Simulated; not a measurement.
Li:
```xyz
3
Lattice="1.5456 0.8923 7.5801 -1.5456 0.8923 7.5801 0.0000 -1.7847 7.5801" Properties=species:S:1:pos:R:3 pbc="T T T"
Li     0.0000     0.0000    17.6866
Li     0.0000     0.0000     5.0538
Li     0.0000     0.0000     0.0000
```

Relaxed with r²SCAN+D4. Special points in fractions of this cell's reciprocal vectors: Γ (0.000, 0.000, 0.000); T (0.500, 0.500, 0.500); H2 (0.824, 0.176, 0.500); H0 (0.500, -0.176, 0.176); L (0.500, 0.000, 0.000); S0 (0.338, -0.338, 0.000); S2 (0.662, 0.000, 0.338); F (0.500, 0.000, 0.500).

### Question
List the band energies nearest the Fermi level at these points for r²SCAN+D4 (plane waves, PAW).

### Answer
In eV from the Fermi level; about four levels below and three above (degenerate sets whole), none deeper than 8.9 eV; points with the same levels are listed once.

```tsv
k	below	above
Γ	-3.88 -1.74 -1.74	6.01 6.01 13.89 13.89
T	-3.34 -3.34	0.01 3.00 11.20
H2	–	1.62 1.95 2.32
L	-0.04	0.88 1.16 3.89
S0	–	1.61 2.10 2.32
F	–	0.27 0.37 1.25
```

Space group R-3m (9R (Sm type)). The workflow started from a Materials Project entry (that database holds measured and hypothetical structures alike); the Crystallography Open Database files this formula in space group No. 166, but the cells were not matched. It is not the phase usual at ambient conditions (space group No. 229). The r²SCAN+D4 relaxation kept the symmetry of its start; its stability against distortions is not shown here. The pairwise dispersion correction was not fitted to metals.

Potentials: the later of the program's two PAW sets.
